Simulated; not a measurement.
LaSe (rock salt)

```yaml
crystal:
  lattice:
    - [0.00000, 3.05326, 3.05326]
    - [3.05326, 0.00000, 3.05326]
    - [3.05326, 3.05326, 0.00000]
  atoms:
    - { symbol: La, position: [0.00000, 0.00000, 0.00000] }
    - { symbol: Se, position: [0.50000, 0.50000, 0.50000] }
```

The slice is a {111} plane (indices of the conventional cell) through the point (0.500, 0.500, 0.500) (fractional), spanned by u = [100] and v = [-1 2 0] in vectors of this cell: u (4.32 Å) and v (7.48 Å, at 90° to u). It covers one period; positions are fractions (u, v).

The numbers are results of PBE (plane waves to 420 eV, PAW, scalar-relativistic), not measurements. k mesh 13×13×13. Inside the PAW spheres the values are not all-electron values, and peaks at nuclei hang on which shells count as valence. LaSe is run without spin polarisation. LaSe was relaxed with its symmetry unable to fall.

Question: Predict the map of the electrostatic potential energy of an electron, from the cell's mean on the slice.

Answer: 
```tsv
v \ u	0.00	0.17	0.33	0.50	0.67	0.83
0.90	x	<-2.0	6.5	6.1	6.5	<-2.0
0.80	6.2	6.8	6.5	5.8	6.5	6.8
0.70	5.8	6.5	6.8	6.2	6.8	6.5
0.60	6.1	6.5	<-2.0	x	<-2.0	6.5
0.50	6.8	6.2	x	x	x	6.2
0.40	6.1	6.5	<-2.0	x	<-2.0	6.5
0.30	5.8	6.5	6.8	6.2	6.8	6.5
0.20	6.2	6.8	6.5	5.8	6.5	6.8
0.10	x	<-2.0	6.5	6.1	6.5	<-2.0
0.00	x	x	6.2	6.8	6.2	x
```

Values: electrostatic potential energy of an electron, from the cell's mean, in eV. Points within 1 Å of a nucleus are blanked (x), as the pseudised field means little there. Values under -2 eV are set to -2. The zero, the cell's mean, hangs on the PAW cores.
